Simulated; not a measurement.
The relaxed structure here is a generated cell of Nb: the first start was made by placing the elements on the sites of a structure type, and the end was not matched to a known phase here, so it may be hypothetical. Known forms of Nb include space group No. 229.

One stationary structure of Nb. Level of theory: r2SCAN (plane waves to 500 eV, PAW, scalar-relativistic).

```cif
data_Nb4
_chemical_formula_sum 'Nb4'
_space_group_name_H-M_alt 'P 1'
_space_group_IT_number 1
_cell_length_a 5.40361
_cell_length_b 4.84742
_cell_length_c 2.78726
_cell_angle_alpha 90.000
_cell_angle_beta 90.000
_cell_angle_gamma 90.000
loop_
_space_group_symop_operation_xyz
  'x, y, z'
loop_
_atom_site_label
_atom_site_type_symbol
_atom_site_fract_x
_atom_site_fract_y
_atom_site_fract_z
_atom_site_occupancy
Nb1 Nb 0.36867 0.75000 0.64963 1
Nb2 Nb 0.13133 0.25000 0.14963 1
Nb3 Nb 0.86867 0.75000 0.85037 1
Nb4 Nb 0.63133 0.25000 0.35037 1
```

Task: Determine the symmetry and give the standard cell with its independent sites.

Result: Space group Pnma (No. 62); a = 5.404 Å, b = 4.847 Å, c = 2.787 Å, α = β = γ = 90.00°

```json
[
 {"atom": "Nb", "site": "4c", "symmetry": ".m.", "x": "0.1313", "y": "0.2500", "z": "0.1496"}
]
```

Task: Give the shortest distances between elements (the closest pairs, up to four, under 3.6 Å).

Result: Nb–Nb 2.76 Å.

| Item | Result |
|---|---|
| Volume per atom | 18.25 Å³ |
| Band gap | no gap (metallic) |
| Density of states at the Fermi level | about 1.1 states/eV/atom (0.05 eV Fermi–Dirac broadening, 9×10×17 k-mesh) |

No spin polarisation in the result.

The run could not lose the symmetry of its start: the end is stationary, and may be a saddle point rather than a minimum.

It was reached from a disturbed copy of a I4₁/amd (No. 141) cell (AFLOW prototype A_tI4_141_a (A5, as in Sn)), against which it lies -0.49 eV/atom.
